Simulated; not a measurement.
A structure of GaN relaxed with PBEsol (plane waves to 420 eV, PAW, scalar-relativistic); single points at other levels follow on the same geometry (PAW; HSE06 at 420 eV on a 8×8×8 k-mesh; no spin-orbit coupling). Space group Fm-3m (No. 225).

```yaml
crystal:
  lattice:
    - [0.00000, 2.10994, 2.10994]
    - [2.10994, 0.00000, 2.10994]
    - [2.10994, 2.10994, 0.00000]
  atoms:
    - { symbol: Ga, position: [0.50000, 0.50000, 0.50000] }
    - { symbol: N, position: [0.00000, 0.00000, 0.00000] }
```

```csv
level,gap (eV),kind,conduction minimum
PBEsol,0.54,indirect,X
HSE06,?,–,?
```

**Question.** What belongs in the gaps?

**Answer.** 
- HSE06, gap (eV): 1.89
- HSE06, conduction minimum: k = (0, -0.5, -0.5)

HSE06 gaps come from a coarse mesh plus a few chosen points, so they may be too large. No spin polarisation in the result.

The run could not lose the symmetry of its start.

The relaxed structure has the type that GaN is known to take under pressure; here it was relaxed at zero pressure, from a generated start.
